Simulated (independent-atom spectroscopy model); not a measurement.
Model calculation of the angle-resolved photoelectron peak ratio of a uniform film on a substrate, with effective attenuation lengths from TPP-2M inelastic mean free paths (nominal band gaps) corrected for elastic scattering by the single-scattering albedo, Dirac-Hartree-Slater cross sections, magic-angle geometry in the dipole approximation. Angles are from the surface normal. Film VO₂ (4.44 g/cm³) on GaN (6.15 g/cm³), photon energy 1253.6 eV, peaks V 2p3/2 (film) and Ga 3p3/2 (substrate).

Attenuation lengths: 1.36 nm for the film peak in the film, 1.99 nm for the substrate peak in the film and 1.76 nm in the substrate.

**Question.** The model is R = R∞·[1 − exp(−d/(L_f cos θ))]/exp(−d/(L_s cos θ)), with L_f and L_s the lengths of the film and substrate peaks in the film, and R∞ = 1.811 the ratio of the two bulk signals. How thick is the film?

| emission angle (°) | film/substrate ratio |
| --- | --- |
| 0 | 1.05 |
| 10 | 1.07 |
| 20 | 1.13 |
| 30 | 1.23 |
| 40 | 1.42 |
| 45 | 1.56 |
| 50 | 1.75 |
| 55 | 2.01 |

**Answer.** d = 0.71 nm. At normal emission 1 − exp(−d/L_f) = 0.406 and exp(−d/L_s) = 0.700, which gives R ≈ 1.05.
